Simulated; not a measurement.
A distorted cell of CsSnBr3 (cubic perovskite):

```xyz
5
Lattice="5.8288 0.0000 0.0000 0.0000 5.8288 0.0000 0.0000 0.0000 5.8288" Properties=species:S:1:pos:R:3 pbc="T T T"
Cs     0.0000     0.0000     0.0000
Sn     3.2624     2.9144     2.9144
Br     0.0000     2.9144     2.9144
Br     2.9144     2.9144     0.0000
Br     2.9144     0.0000     2.9144
```

Level of theory: r2SCAN (plane waves to 500 eV, PAW, scalar-relativistic). k mesh 5×5×5 (Γ-centred), Fermi-Dirac smearing 0.05 eV. Energies are smeared free energies. Compression counts positive. On this mesh the relaxed cell isn't quite at rest: it carries a pressure of -0.1 GPa (compression positive) at the zero of the scan. CsSnBr3 was placed on the cubic-perovskite prototype, a known phase of it that distorts on cooling. CsSnBr3 was relaxed with its symmetry unable to fall.

Problem. Predict the force on every atom, in eV/Å.

Solution. 
```json
[
 {"atom": "Cs1", "Fx": "0.050", "Fy": "0.000", "Fz": "0.000"},
 {"atom": "Sn2", "Fx": "-1.118", "Fy": "0.000", "Fz": "0.000"},
 {"atom": "Br3", "Fx": "0.798", "Fy": "0.000", "Fz": "0.000"},
 {"atom": "Br4", "Fx": "0.135", "Fy": "0.000", "Fz": "0.000"},
 {"atom": "Br5", "Fx": "0.135", "Fy": "0.000", "Fz": "0.000"}
]
```

Problem. Give the stress tensor in GPa and the pressure.

Solution. 
```
   1.82     0.00     0.00
   0.00     0.12     0.00
   0.00     0.00     0.12
```
The pressure, a third of the trace, is 0.69 GPa.

Problem. In it atom 2 sits (0.348, 0.000, 0.000) Å away from its relaxed site. What is its energy relative to the relaxed cell?

Solution. 120 meV/cell.

(For displaced atoms, the force is minus the slope of the energy, and its curvature is a force constant, which sets phonon frequencies.)
